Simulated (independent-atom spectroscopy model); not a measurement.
X-ray fluorescence of LaSi₂Pt₂

Material: LaSi₂Pt₂, density 10.761 g/cm³ (from a cell in the Crystallography Open Database). Calculated with the Sherman equation for a thick sample under monochromatic light: primary fluorescence only, ideal detector. Only a fixed set of main lines is modelled (Kα, Kβ; from Sc Lℓ, Lη, Lα, Lβ1-4,6,15, Lγ1-3; from Gd Mα and Mβ, which are rough), and Siegbahn partners within 80 eV are merged at their weighted mean. Lines under 1 keV or 0.3 % are left out.

Input settings:

```yaml
task: "xrf"
elements: ["La", "Si", "Pt"]
counts: [1, 2, 2]
density: 10.761   # g/cm^3
photon_energy: 15.0   # keV
incidence_angle: 45   # deg
take_off_angle: 45   # deg
```

Conditions: 15 keV photons, incidence 45°, take-off 45° from the surface.

| energy (keV) | assignment | relative intensity | depth (μm) |
| --- | --- | --- | --- |
| 2.050 | Pt Mα1,2 | 2.7 | 0.41 |
| 2.127 | Pt Mβ | 1.4 | 0.41 |
| 4.649 | La Lα1,2 | 2.0 | 0.90 |
| 5.042 | La Lβ1 | 1.3 | 1.1 |
| 5.143 | La Lβ3 | 0.43 | 1.1 |
| 5.384 | La Lβ2,15 | 0.43 | 1.2 |
| 8.266 | Pt Lℓ | 4.5 | 2.0 |
| 9.362 | Pt Lα2 | 11.2 | 2.4 |
| 9.443 | Pt Lα1 | 100.0 | 2.5 |
| 9.975 | Pt Lη | 1.8 | 2.6 |
| 10.840 | Pt Lβ6 | 1.6 | 2.9 |
| 10.854 | Pt Lβ4 | 6.3 | 2.9 |
| 11.071 | Pt Lβ1 | 77.1 | 3.0 |
| 11.235 | Pt Lβ3 | 7.6 | 3.1 |
| 11.248 | Pt Lβ2,15 | 25.6 | 3.1 |
| 12.942 | Pt Lγ1 | 13.5 | 2.7 |
| 13.273 | Pt Lγ2 | 1.5 | 2.8 |
| 13.361 | Pt Lγ3 | 1.7 | 2.5 |

The depth is the 1/e sampling depth of each line in this geometry.

No peak is listed for Si: its lines are not excited, lie outside the range or fall under the cut.
